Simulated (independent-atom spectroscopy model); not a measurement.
**Li₂MnP₂HO₈: electron-excited X-ray lines**

Material: Li₂MnP₂HO₈, density 2.944 g/cm³ (from a DFT-relaxed cell). Calculated thin-foil intensities (RBEB ionisation, xraylib yields and rates) for an ideal detector. Only a fixed set of main lines is modelled (Kα, Kβ; from Sc Lℓ, Lη, Lα, Lβ1-4,6,15, Lγ1-3; from Gd Mα and Mβ, which are rough), and Siegbahn partners within 80 eV are merged at their weighted mean. Lines under 0.5 % are left out.

Conditions: 200 keV beam, spectrum up to 40 keV.

Peaks as energy (keV) (assignment, relative intensity): 0.525 (O Kα1,2, 100.0), 0.556 (Mn Lℓ, 2.1), 0.568 (Mn Lη, 0.62), 0.637 (Mn Lα1,2, 15.8), 0.648 (Mn Lβ1, 4.9), 0.720 (Mn Lβ3,4, 0.96), 2.010 (P Kα1,2, 43.7), 2.136 (P Kβ1,3, 1.9), 5.895 (Mn Kα1,2, 25.0), 6.490 (Mn Kβ1,3, 3.4).

**Question.** How do the shares of the listed intensity compare with the atomic fractions?

**Answer.** O: 50.4 % of the intensity, 57.1 % of the atoms; Mn: 26.6 % of the intensity, 7.1 % of the atoms; P: 23.0 % of the intensity, 14.3 % of the atoms. Ionisation cross sections and fluorescence yields differ from line to line. No peak is listed for Li, H (not excited, outside the range or under the cut).
